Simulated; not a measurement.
In plane-wave PAW PBE, La$_{2}$SeO$_{2}$ in the trigonal phase (P-3m1; La on 2d, O on 2d, Se on 1a) relaxes to a = 4.101 Å, c = 7.186 Å. O has 4 nearest neighbours from 2.41 Å (tetrahedral); Se has 6 nearest neighbours from 3.15 Å (octahedral). Its formation energy from the elements is -3.08 eV/atom, with no fitted shifts.

The Kohn–Sham gap is 2.41 eV (indirect). The valence maximum lies at A and the conduction minimum at Γ. Electrons at the band edge weigh 0.90, 0.90, 0.97 mₑ (principal values).

The bulk modulus is 90.0 GPa.

The workflow started from an entry of the Crystallography Open Database (COD). Whether it is the stable phase at ambient conditions was not checked. The PBE relaxation kept the symmetry of its start; its stability against distortions is not shown here. The references are the lowest solids computed at this level, not always the standard phases (solids in place of the gases). Scalar-relativistic: spin–orbit coupling is off unless named, which matters more the heavier the elements.

Potentials: the later of the program's two PAW sets.
